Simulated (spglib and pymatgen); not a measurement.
## YCo3B2: a form to analyse

A powder of YCo₃B₂ is hexagonal.

Simulated powder pattern, Cu Kα, λ = 1.54184 Å (kinematic, ideal powder, no thermal factors, no anomalous dispersion; the 18 strongest lines at most, above 1 %, up to 2θ = 90°):

```tsv
2θ (°)	I/Imax (%)
20.38	2.6
30.52	6.9
35.68	4.1
36.97	80
41.43	100
47.64	51
52.32	14
63.52	10
64.94	29
72.64	13
75.57	18
78.72	27
83.65	1.6
87.24	13
```

Problem. Assign Miller indices and find the cell.

Solution. Centring P, a = 5.0329 Å, b = 5.0329 Å, c = 2.9294 Å, α = 90.00°, β = 90.00°, γ = 120.00°. Lines: 20.38° (1 0 -1 0), 30.52° (0001), 35.68° (1 1 -2 0), 36.97° (1 0 -1 1), 41.43° (2 0 -2 0), 47.64° (1 1 -2 1), 52.32° (2 0 -2 1), 63.52° (0002), 64.94° (2 1 -3 1), 72.64° (3 0 -3 1), 75.57° (2 2 -4 0), 78.72° (2 0 -2 2), 83.65° (2 2 -4 1), 87.24° (3 1 -4 1). The structure behind the pattern has space group P6/mmm (No. 191); the lines alone need not fix it.

Structure: Materials Project mp-5019, relaxed with DFT. Worked out with spglib and pymatgen to 0.01 Å.
